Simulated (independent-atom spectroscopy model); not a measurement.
Calculated for a thin film: kinematic factor at the mean atomic weight, Rutherford cross section in the laboratory frame with L'Ecuyer screening, area = atoms × cross section. Energy loss, isotope splitting and nuclear resonances are left out, resolution is ideal, and atoms about as light as the ion give no peak. Conditions: 2 MeV ⁴He ions, scattering angle 170°.

**Question.** Which composition gives this spectrum?

| energy (keV) | relative intensity |
| --- | --- |
| 427 | 0.21 |
| 1786 | 19.0 |
| 1841 | 100.0 |

In this model the signal per atom, relative to the largest, is 0.00321 for the peak at 427, 0.570 for the peak at 1786, 1.00 for the peak at 1841.

A. CeB₂Ir₂
B. CeB₄Ir₄
C. Ce₂B₂Ir₅
D. CeB₂Ir₃

**Answer.** D. Assignments: 427 B, 1786 Ce, 1841 Ir. Intensity over signal per atom gives B 0.21/0.00321 ≈ 67, Ce 19.0/0.570 ≈ 33, Ir 100.0/1.00 ≈ 100, in the ratio 2 : 1 : 3.
